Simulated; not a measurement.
HfO$_{2}$:
```cif
data_Hf8O16
_chemical_formula_sum 'Hf8 O16'
_space_group_name_H-M_alt 'P 1'
_space_group_IT_number 1
_cell_length_a 5.04641
_cell_length_b 9.98273
_cell_length_c 5.21867
_cell_angle_alpha 90.000
_cell_angle_beta 90.000
_cell_angle_gamma 90.000
loop_
_space_group_symop_operation_xyz
  'x, y, z'
loop_
_atom_site_label
_atom_site_type_symbol
_atom_site_fract_x
_atom_site_fract_y
_atom_site_fract_z
_atom_site_occupancy
Hf1 Hf 0.75422 0.11530 0.46431 1
Hf2 Hf 0.24578 0.88470 0.53569 1
Hf3 Hf 0.74578 0.88470 0.96431 1
Hf4 Hf 0.25422 0.11530 0.03569 1
Hf5 Hf 0.25422 0.38470 0.53569 1
Hf6 Hf 0.74578 0.61530 0.46431 1
Hf7 Hf 0.24578 0.61530 0.03569 1
Hf8 Hf 0.75422 0.38470 0.96431 1
O1 O 0.99747 0.47678 0.26159 1
O2 O 0.00253 0.52322 0.73841 1
O3 O 0.50253 0.52322 0.76159 1
O4 O 0.49747 0.47678 0.23841 1
O5 O 0.49747 0.02322 0.73841 1
O6 O 0.50253 0.97678 0.26159 1
O7 O 0.00253 0.97678 0.23841 1
O8 O 0.99747 0.02322 0.76159 1
O9 O 0.62779 0.29035 0.62493 1
O10 O 0.37221 0.70965 0.37507 1
O11 O 0.87221 0.70965 0.12493 1
O12 O 0.12779 0.29035 0.87507 1
O13 O 0.12779 0.20965 0.37507 1
O14 O 0.87221 0.79035 0.62493 1
O15 O 0.37221 0.79035 0.87507 1
O16 O 0.62779 0.20965 0.12493 1
```

Relaxed with PBEsol.

Q: Give the optical modes at the zone centre with their infrared activity from DFPT, DFT-PBEsol with PAW potentials.

A: Transverse frequencies, without the LO–TO term; a row sums one degenerate level.

```csv
ω (cm⁻¹),degeneracy,IR ((D/Å)²/amu),activity
80,1,0.69,IR
88,1,0.00,IR-inactive
109,1,0.00,IR-inactive
110,1,0.00,IR-inactive
124,1,0.00,IR-inactive
124,1,0.01,IR
129,1,0.00,IR-inactive
133,1,0.00,IR-inactive
134,1,0.00,IR-inactive
139,1,0.00,IR-inactive
147,1,0.00,IR-inactive
155,1,0.00,IR-inactive
167,1,0.00,IR-inactive
180,1,7.16,IR
184,1,0.22,IR
191,1,0.00,IR-inactive
196,1,5.92,IR
197,1,0.00,IR-inactive
213,1,0.00,IR-inactive
215,1,9.39,IR
236,1,4.34,IR
242,1,0.00,IR-inactive
250,1,91.33,IR
251,1,0.00,IR-inactive
252,1,0.00,IR-inactive
267,1,69.36,IR
303,1,0.00,IR-inactive
304,1,0.00,IR-inactive
305,1,0.00,IR-inactive
313,1,0.00,IR-inactive
321,1,0.00,IR-inactive
324,1,0.00,IR-inactive
334,1,3.49,IR
334,1,0.03,IR
345,1,120.47,IR
361,1,0.00,IR-inactive
364,1,0.00,IR-inactive
365,1,82.38,IR
368,1,91.65,IR
387,1,1.41,IR
398,1,17.89,IR
402,1,21.73,IR
414,1,0.00,IR-inactive
417,1,0.00,IR-inactive
424,1,0.00,IR-inactive
446,1,0.00,IR-inactive
452,1,0.00,IR-inactive
467,1,11.85,IR
483,1,0.00,IR-inactive
490,1,0.00,IR-inactive
503,1,0.00,IR-inactive
517,1,19.30,IR
556,1,0.00,IR-inactive
556,1,8.65,IR
557,1,0.00,IR-inactive
565,1,0.00,IR-inactive
567,1,0.00,IR-inactive
569,1,0.00,IR-inactive
601,1,8.23,IR
603,1,0.00,IR-inactive
607,1,0.00,IR-inactive
633,1,0.04,IR
644,1,0.00,IR-inactive
677,1,1.97,IR
677,1,0.00,IR-inactive
687,1,0.00,IR-inactive
714,1,17.96,IR
717,1,0.00,IR-inactive
768,1,0.00,IR-inactive
```

Q: How high does the top mode go among those that the LO–TO term moves?

A: 648 cm⁻¹ for q along x, 768 cm⁻¹ for q along y, 705 cm⁻¹ for q along z.

Space group Pbca. The first step of the workflow began from a Materials Project structure, measured or hypothetical; the Crystallography Open Database files this formula in space group No. 61, but the cells were not matched. It is not the phase usual at ambient conditions (space group No. 14, 29). The cell was relaxed with PBEsol under the symmetry of its start; of distortions, only those at the zone centre were tested. The run is not spin-polarised. Scalar-relativistic: spin–orbit coupling is off unless named, which matters more the heavier the elements.

Potentials: the earlier of the program's two PAW sets. The files were generated under PBE; for other functionals the program regenerates the frozen cores, and for LDA and PBEsol the local potential too.
